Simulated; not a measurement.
This cell of TiSe$_{2}$ (CdI2 type) is off equilibrium:

```
CELL_PARAMETERS angstrom
      6.96207     0.00000     0.00000
     -1.74052     3.01467     0.00000
      0.00000     0.00000     5.87186
ATOMIC_POSITIONS crystal
  Ti 0.97565 0.96435 0.00000
  Ti 0.50000 0.00000 0.00000
  Se 0.33333 0.33333 0.26465
  Se 0.83333 0.33333 0.26465
  Se 0.16667 0.66667 0.73535
  Se 0.66667 0.66667 0.73535
```

All values below come from PBE-D3(BJ) (plane waves to 420 eV, PAW, scalar-relativistic). k mesh 6×12×7 (Γ-centred), Fermi-Dirac smearing 0.05 eV. E stands for the smeared free energy. Compression counts positive. With partly filled bands, energies and forces of such displacements shift with the k mesh and the smearing. TiSe2 is run without spin polarisation. TiSe2 was relaxed with its symmetry unable to fall.

Problem. What forces act on the atoms (eV/Å, Cartesian)?

Solution. 
```json
[
 {"atom": "Ti1", "Fx": "1.115", "Fy": "0.787", "Fz": "-0.180"},
 {"atom": "Ti2", "Fx": "-0.693", "Fy": "-0.361", "Fz": "0.205"},
 {"atom": "Se3", "Fx": "-0.082", "Fy": "-0.103", "Fz": "-0.206"},
 {"atom": "Se4", "Fx": "-0.037", "Fy": "-0.108", "Fz": "0.314"},
 {"atom": "Se5", "Fx": "-0.075", "Fy": "-0.025", "Fz": "0.248"},
 {"atom": "Se6", "Fx": "-0.228", "Fy": "-0.189", "Fz": "-0.380"}
]
```

Problem. What is the stress tensor (GPa)?

Solution. 
```
    0.4      0.1      0.4
    0.1      0.5      0.0
    0.4      0.0      0.5
```
The pressure, a third of the trace, is 0.4 GPa.

Problem. In it atom 1 sits (-0.107, -0.107, 0.000) Å away from its relaxed site. What is its energy relative to the relaxed cell?

Solution. 101 meV/cell.

(For displaced atoms, the force is minus the slope of the energy, and its curvature is a force constant, which sets phonon frequencies.)
